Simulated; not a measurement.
Q: Each is relaxed and computed with plane-wave PAW LDA. Which is the only one with a gap?
(A) ZrC, anti-NiAs type (Zr on the As site)
(B) CoAs, NiAs type
(C) BaO, anti-NiAs type (Ba on the As site)
(D) Ba2As, I4/mmm (Ba on 4c, Ba on 4e, As on 4e)

A: C, BaO, anti-NiAs type. BaO: gap 2.37 eV; CoAs: metal; Ba2As: metal; ZrC: metal. Not the usual ambient phase: BaO, anti-NiAs type; ZrC, anti-NiAs type. Standing as an ambient phase not checked: CoAs, NiAs type; Ba2As, I4/mmm (Ba on 4c, Ba on 4e, As on 4e). All cells were relaxed under the symmetry of their starts (and spin orders); stability against distortions was not tested throughout. Rows with no word on spin ran without spin polarisation. Spin–orbit coupling is left out wherever it is not named.

Potentials: the later of the program's two PAW sets.
